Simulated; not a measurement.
TiRu:
```cif
data_RuTi
_chemical_formula_sum 'Ti1 Ru1'
_space_group_name_H-M_alt 'P 1'
_space_group_IT_number 1
_cell_length_a 3.08119
_cell_length_b 3.08119
_cell_length_c 3.08119
_cell_angle_alpha 90.000
_cell_angle_beta 90.000
_cell_angle_gamma 90.000
loop_
_space_group_symop_operation_xyz
  'x, y, z'
loop_
_atom_site_label
_atom_site_type_symbol
_atom_site_fract_x
_atom_site_fract_y
_atom_site_fract_z
_atom_site_occupancy
Ti1 Ti 0.00000 0.00000 0.00000 1
Ru1 Ru 0.50000 0.50000 0.50000 1
```

Relaxed with PBE.

Problem. Which orbitals make up the states near the Fermi level in PBE in a plane-wave PAW code?

Solution. Within 0.5 eV of the Fermi level: Ti 3d 55 %, Ru 4d 26 %, Ti 4s 6 %, outside the projected shells 10 %. Projections are on Löwdin-orthogonalised atomic valence shells; empty p or d shells of many metals are not among them.

Problem. Tabulate the density of states.

Solution. States/eV per cell of 2 atoms, in 0.25 eV bins, energy from the Fermi level.

```csv
E (eV),total,Ru 4d,Ti 3d,Ti 4s
-7.30,0.00,0.00,0.00,0.00
-7.05,0.04,0.00,0.00,0.02
-6.80,0.09,0.00,0.00,0.04
-6.55,0.12,0.00,0.00,0.06
-6.30,0.15,0.00,0.00,0.07
-6.05,0.18,0.00,0.00,0.08
-5.80,0.22,0.01,0.00,0.10
-5.55,0.27,0.02,0.01,0.11
-5.30,0.33,0.03,0.01,0.13
-5.05,0.43,0.06,0.02,0.15
-4.80,1.20,0.52,0.18,0.23
-4.55,2.32,1.18,0.48,0.28
-4.30,2.78,1.56,0.56,0.24
-4.05,3.18,2.06,0.65,0.25
-3.80,2.71,1.83,0.59,0.16
-3.55,2.06,1.29,0.52,0.13
-3.30,3.39,2.44,0.68,0.12
-3.05,3.47,2.61,0.73,0.01
-2.80,3.36,2.44,0.81,0.01
-2.55,2.70,1.93,0.66,0.01
-2.30,2.71,1.94,0.61,0.02
-2.05,3.32,2.35,0.71,0.05
-1.80,3.72,2.60,0.80,0.11
-1.55,2.36,1.37,0.66,0.13
-1.30,2.30,1.21,0.72,0.17
-1.05,2.20,1.21,0.64,0.16
-0.80,0.92,0.31,0.37,0.11
-0.55,0.62,0.17,0.26,0.07
-0.30,0.53,0.14,0.24,0.05
-0.05,0.51,0.13,0.26,0.03
0.20,0.54,0.14,0.32,0.02
0.45,0.77,0.24,0.47,0.01
0.70,3.01,1.09,1.80,0.04
0.95,5.50,1.88,3.36,0.08
1.20,4.58,1.21,3.18,0.04
1.45,4.17,1.06,2.89,0.02
1.70,4.15,1.02,2.86,0.01
1.95,2.73,0.62,1.75,0.02
2.20,1.64,0.28,1.21,0.02
2.45,2.10,0.34,1.65,0.02
2.70,4.15,0.56,3.45,0.05
2.95,2.20,0.46,1.60,0.04
3.20,1.31,0.31,0.87,0.03
3.45,0.62,0.13,0.35,0.04
3.70,0.92,0.10,0.47,0.19
3.95,0.77,0.08,0.33,0.16
4.20,0.71,0.07,0.26,0.14
4.45,0.67,0.07,0.22,0.13
4.70,0.64,0.06,0.18,0.12
```

Space group Pm-3m (CsCl type). The first step of the workflow began from a Materials Project structure, measured or hypothetical; the Crystallography Open Database files this formula in space group No. 221, but the cells were not matched. Its standing as an ambient phase is unchecked. Symmetry was held in the PBE relaxation; whether a distortion lowers the energy is not shown. No spin polarisation was allowed. Scalar-relativistic: spin–orbit coupling is off unless named, which matters more the heavier the elements.

Potentials: the later of the program's two PAW sets.
